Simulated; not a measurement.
Notes on ThCl$_{4}$

```
CELL_PARAMETERS angstrom
-4.21054 4.21054 3.71069
4.21054 -4.21054 3.71069
4.21054 4.21054 -3.71069
ATOMIC_POSITIONS crystal
Th 0.12500 0.87500 0.25000
Th 0.87500 0.12500 0.75000
Cl 0.35600 0.79500 0.56100
Cl 0.79500 0.73400 0.43900
Cl 0.73400 0.79500 0.93900
Cl 0.79500 0.35600 0.06100
Cl 0.64400 0.20500 0.43900
Cl 0.20500 0.64400 0.93900
Cl 0.26600 0.20500 0.06100
Cl 0.20500 0.26600 0.56100
```

Single point with r2SCAN, no spin polarisation. Cutoff 500 eV, PAW datasets, 5×5×5 Γ-centred k mesh, fermi-dirac filling (width 0.1 eV).

(1) Is there a gap, and of what kind?

(2) What does the stress say?

(3) What do density and ELF say about some of the short contacts?

(4) Which element gives electrons and which takes them?

Origin: a database entry at a rescaled volume. Caveats: no spin-orbit coupling, which can shift this gap by tenths of an eV.

## Answers

(1) The gap is 4.33 eV, indirect (the least direct gap found is 4.33 eV). A semilocal functional usually gives too small a gap.

(2) The pressure is 2.6 GPa (compression positive), so with the atoms held at these fractions the cell would first expand. The principal stresses 1.7, 3.0, 3.0 GPa differ, so its shape would change too.

(3) Th–Cl at 2.69 Å: least valence density 0.44 e/Å³ and ELF 0.30 there. These are pseudo-fields; inside the PAW spheres they differ from the all-electron ones.

(4) Bader charges in e: Th +2.63, Cl -0.66. In the mean Th gives up most and Cl takes most.

The run behind this (10 atoms in its input) needed 64 s of wall time on one thread (processor not recorded). The program was a development build.
